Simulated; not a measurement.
CdTe:
```yaml
crystal:
  lattice:
    - [12.13039, 0.00000, 0.00000]
    - [0.00000, 4.27498, 0.00000]
    - [0.00000, 0.00000, 4.27567]
  atoms:
    - { symbol: Cd, position: [0.12501, 0.25000, 0.24988] }
    - { symbol: Cd, position: [0.37499, 0.75000, 0.74988] }
    - { symbol: Cd, position: [0.87499, 0.75000, 0.75012] }
    - { symbol: Cd, position: [0.62501, 0.25000, 0.25012] }
    - { symbol: Te, position: [0.87501, 0.25000, 0.25008] }
    - { symbol: Te, position: [0.62499, 0.75000, 0.75008] }
    - { symbol: Te, position: [0.12499, 0.75000, 0.74992] }
    - { symbol: Te, position: [0.37501, 0.25000, 0.24992] }
```

This is the r²SCAN+D4-relaxed structure.

Task: All from plane-wave PAW r²SCAN+D4, unless another level is named. Estimate the electronic character.

Result: metallic (no gap).

Task: Give the density of states at the Fermi level.

Result: 0.38 states/eV per atom (mean over ±0.08 eV).

Task: And the formation energy from the elements (no fitted shifts)?

Result: -0.40 eV/atom.

Task: And the gap with spin–orbit coupling?

Result: none (metallic).

Space group I4/mmm (nearly rock salt). The start of the workflow was typed in or built on a structure type; the Crystallography Open Database files this formula in space group No. 225, but the cells were not matched. It is not the phase usual at ambient conditions (space group No. 216). The cell lies within 0.08 Å of space group Fm-3m (rock salt), so the lower symmetry may be a remainder of the relaxation. The cell was relaxed with r²SCAN+D4 under the symmetry of its start; whether a distortion lowers the energy is not shown. The references are the lowest solids computed at this level, not always the standard phases. Spin–orbit coupling is left out wherever it is not named.

Potentials: the later of the program's two PAW sets.
